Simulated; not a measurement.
Input file for the program:

Input:
```yaml
crystal:
  lattice:
    - [0.0, 3.226283051, 3.226283051]
    - [3.226283051, 0.0, 3.226283051]
    - [3.226283051, 3.226283051, 0.0]
  atoms:
    - { symbol: Li, position: [0.25, 0.25, 0.25] }
    - { symbol: Li, position: [0.75, 0.75, 0.75] }
    - { symbol: Hg, position: [0.0, 0.0, 0.0] }
    - { symbol: Li, position: [0.5, 0.5, 0.5] }
kpoints:
  mp_grid: { grid: [11, 11, 11] }
  band_path:
    path:
      - [[0.0, 0.0, 0.0], [0.5, 0.0, 0.5], [0.625, 0.25, 0.625]]  # Γ-X-U
      - [[0.375, 0.375, 0.75], [0.0, 0.0, 0.0], [0.5, 0.5, 0.5], [0.5, 0.25, 0.75], [0.5, 0.0, 0.5]]  # K-Γ-L-W-X
    npoints: 18
basis: { xc_grid: 2 }
hamiltonian:
  xc: pbesol
  pseudopotentials: { kind: paw }
scf:
  n_extra_bands: 8
  convergence: { dr2_threshold: 0.0000000001 }
  occupations: { method: gaussian, width: 0.1 }
checkpoint: { write: metal.run }
output:
  forces: true
  stress: true
  eigenvalues: true
  cutoff_correction: 700 eV
  dos:
    e_range: [-15.0, 12.0]
    de: 0.05
    nscf_kmesh: { grid: [17, 17, 17] }
    projected: { site_lists: { cell: [Hg, Li] } }
```

Output (shortened):

```
Pseudopotential: Li, paw, valence charge 3
Pseudopotential: Hg, paw, valence charge 20
Functional definition: PBEsol
Crystal: 4 atoms, lattice volume = 67.164 Å³
Basis set: ecut = 420 eV, 1363 PW (Γ), exchange–correlation on 64×64×64 points (8 copies of the dense FFT grid, shifted against one another)
Bands: 23, of which v1, the nominal top of the filled ones, is band 15 counted from 1 (14 counted from 0)
Symmetry: 48 space group operations
Space group: Fm-3m (ITA 225), of the structure as read, at distance tolerance 4.1e-5 Å
k-points: 56 of 1331
SCF iter   1: F=—  HF=-14278.226444 eV  |F-HF|=—  |Δ(HF+E_count)|=         —  Δρ=2.53e-3  dr2=4.37e-3  ethr=1.77e-3  ⟨swp⟩=4.9  Hψ=5219  notcnv=0  defer=62
preconditioner: auto → Kerker (q_TF=auto, 2.372 Å⁻¹)
SCF iter   2: F=—  HF=-14278.224131 eV  |F-HF|=—  |Δ(HF+E_count)|=   2.31e-3  Δρ=1.05e-3  dr2=7.90e-4  ethr=1.51e-5  ⟨swp⟩=2.8  Hψ=2315  notcnv=0  defer=65
SCF iter   3: F=—  HF=-14278.223532 eV  |F-HF|=—  |Δ(HF+E_count)|=   5.99e-4  Δρ=2.51e-4  dr2=7.51e-5  ethr=2.72e-6  ⟨swp⟩=2.3  Hψ=1683  notcnv=0  defer=65
SCF iter   4: F=—  HF=-14278.223506 eV  |F-HF|=—  |Δ(HF+E_count)|=   2.60e-5  Δρ=1.04e-4  dr2=8.26e-6  ethr=2.59e-7  ⟨swp⟩=2.1  Hψ=1414  notcnv=0  defer=65
SCF iter   5: F=—  HF=-14278.223513 eV  |F-HF|=—  |Δ(HF+E_count)|=   7.21e-6  Δρ=1.99e-5  dr2=3.33e-7  ethr=2.85e-8  ⟨swp⟩=2.7  Hψ=1906  notcnv=0  defer=65
SCF iter   6: F=—  HF=-14278.223510 eV  |F-HF|=—  |Δ(HF+E_count)|=   3.23e-6  Δρ=7.48e-6  dr2=5.87e-8  ethr=1.15e-9  ⟨swp⟩=2.0  Hψ=1445  notcnv=0  defer=65
SCF iter   7: F=—  HF=-14278.223510 eV  |F-HF|=—  |Δ(HF+E_count)|=   1.56e-8  Δρ=1.80e-6  dr2=2.95e-9  ethr=2.03e-10  ⟨swp⟩=2.0  Hψ=1574  notcnv=0  defer=65
SCF iter   8: F=—  HF=-14278.223510 eV  |F-HF|=—  |Δ(HF+E_count)|=  6.22e-10  Δρ=3.63e-7  dr2=1.47e-10  ethr=1.02e-11  ⟨swp⟩=2.5  Hψ=1775  notcnv=0  defer=65
SCF iter   9: F=-14278.223510 eV  HF=-14278.223510 eV  |F-HF|=5.46e-12  |Δ(HF+E_count)|=  2.91e-11  Δρ=8.44e-8  dr2=7.23e-12  ethr=1.00e-12  ⟨swp⟩=8.2  Hψ=4173  notcnv=0
SCF 1 converged in 9 iterations: F = -14278.223510 eV  dr2 = 7.23e-12
NSCF: frozen V_eff on 110 k-points
NSCF: frozen V_eff on 165 k-points
SCF converged after 9 iterations
Free energy (F): -14278.223510 eV
Harris-Foulkes:  -14278.223510 eV  (|F-HF|=5.46e-12)
Internal energy: -14278.212830 eV  (E = F + TS)
E sigma→0 (E₀):  -14278.218170 eV
Entropy (-TS):   -0.010680 eV (-2.670 meV/atom)
Estimated correction to a cutoff of 700 eV: -0.002657 eV
Fermi energy:    6.641159 eV
--- Per-component energies (eV) ---
  E_band       = -778.228774
  E_kinetic    = 669.976403
  E_local      = -3786.506244  (includes V_loc(G=0)·N_el)
  E_nonlocal   = -25.756635
  E_hartree    = 1572.390607
  E_xc         = -251.278747
  E_vxc        = -303.665016  (∫ρ·V_xc dr)
  E_paw        = -9858.145561  (= ΣΔE_a)
  E_vpaw       = -477.059395  (= ΣTr[D̂ρ^β])
  E_aug_tail   = 0.000855  (compensation charges beyond the density's cutoff)
  E_ewald      = -2599.222159
  E_core_change = 0.328651  (= ΣΔE_core)
  E_smearing   = -0.010680  (= −TS)
  E_closure    = 0.000000  (closes the sum)
  Σ components = -14278.223510   (vs F -14278.223510, Δ=0.00e0)
  [band-id]    e_kinetic+e_local+e_nonlocal+2·e_hartree+e_vxc+e_vpaw+e_augmentation_tail = -778.228818   (vs E_band -778.228774, Δ=-4.42e-5)
--- Forces (eV/Å), atoms counted from 1 ---
  atom   1  Li     0.00000000     0.00000000     0.00000000
  atom   2  Li     0.00000000     0.00000000     0.00000000
  atom   3  Hg     0.00000000     0.00000000     0.00000000
  atom   4  Li     0.00000000     0.00000000     0.00000000
  max |Σ_I F_I| component: 2.78e-17 eV/Å
--- Stress (GPa, compression-positive) ---
        0.002115       0.000000       0.000000
        0.000000       0.002115       0.000000
        0.000000       0.000000       0.002115
  P = ⅓ Tr σ = 0.0021 GPa (0.021 kbar)
--- Band table (eV; the first three rows and the last of 56) ---
  k-point 0: bands = ["-108.7125", "-57.0647", "-57.0647", "-57.0647", "-39.1099", "-38.7251", "-38.7151", "-0.6058", "-0.6058", "-0.6058", "-0.4237", "-0.4237", "0.0496", "9.9005", "9.9005", "9.9005", "11.3979", "11.3979", "11.3979", "12.4391", "12.5787", "12.5787", "12.5787"]
  k-point 1: bands = ["-108.7125", "-57.0647", "-57.0647", "-57.0647", "-39.1098", "-38.7249", "-38.7153", "-0.6016", "-0.5978", "-0.5978", "-0.4262", "-0.4262", "0.1177", "8.8725", "9.7078", "9.7078", "11.7422", "11.7422", "11.8912", "12.2871", "12.2871", "12.3822", "13.3721"]
  k-point 2: bands = ["-108.7125", "-57.0648", "-57.0647", "-57.0647", "-39.1095", "-38.7245", "-38.7160", "-0.5940", "-0.5798", "-0.5798", "-0.4289", "-0.4289", "0.3230", "7.4194", "9.3821", "9.3821", "11.6620", "11.6620", "11.8696", "12.5355", "12.5355", "12.7461", "14.9984"]
  k-point 55: bands = ["-108.7125", "-57.0648", "-57.0648", "-57.0648", "-39.1082", "-38.7209", "-38.7205", "-0.5512", "-0.5112", "-0.4958", "-0.4215", "-0.4021", "1.9984", "5.4366", "5.4499", "6.2025", "11.1108", "12.8114", "13.4562", "13.5895", "16.4903", "16.9829", "17.5046"]
```

Cost: very roughly 24 core-seconds on shared cores.

The workflow started from an entry of the Crystallography Open Database (COD). Whether it is the stable phase at ambient conditions was not checked. The cell was relaxed with PBEsol under the symmetry of its start; of distortions, only those at the zone centre were tested. Scalar-relativistic: spin–orbit coupling is off unless named, which matters more the heavier the elements.

Potentials: the later of the program's two PAW sets.

The program is a plane-wave DFT code.
